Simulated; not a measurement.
Cs2RbInF6 in space group Fm-3m (No. 225; Cs on 8c, Rb on 4b, In on 4a, F on 24e) under volume change, r²SCAN in a plane-wave PAW code, shape and atoms relaxed at each volume.

| V (Å³/atom) | E − E(relaxed) (meV/atom) | P (GPa) | gap on the k-mesh (eV) |
|---|---|---|---|
| 19.285 | 23.2 | 4.34 | 6.65 |
| 19.921 | ? | ? | ? |
| 20.557 | 2.2 | 1.16 | 6.47 |
| 21.193 | 0.0 | 0.00 | 6.38 |
| 21.828 | ? | ? | ? |
| 22.464 | 7.3 | -1.73 | 6.21 |
| 23.100 | 15.5 | -2.35 | 6.13 |

Q: What belongs in the gaps?

A: 
- 21.828, E − E(relaxed) (meV/atom): 2.0
- 21.828, P (GPa): -0.96
- 21.828, gap on the k-mesh (eV): 6.29
- 19.921, E − E(relaxed) (meV/atom): 9.6
- 19.921, P (GPa): 2.59
- 19.921, gap on the k-mesh (eV): 6.56

Q: What does a third-order Birch–Murnaghan fit give for V₀, B₀ and B′?

A: V₀ = 21.19 Å³/atom, B₀ = 35.0 GPa, B′ = 5.8.

Q: How does the gap respond to pressure near equilibrium?

A: dE_g/d ln V ≈ -2.9 eV, so dE_g/dP = −(dE_g/d ln V)/B₀ ≈ 83 meV/GPa (for the gap sampled on this mesh).

The first step of the workflow began from a Materials Project structure, measured or hypothetical; the Crystallography Open Database copy checked does not list it. Its standing as an ambient phase is unchecked. The r²SCAN relaxation kept the symmetry of its start; its stability against distortions is not shown here. Scalar-relativistic: spin–orbit coupling is off unless named, which matters more the heavier the elements.

Potentials: the later of the program's two PAW sets.
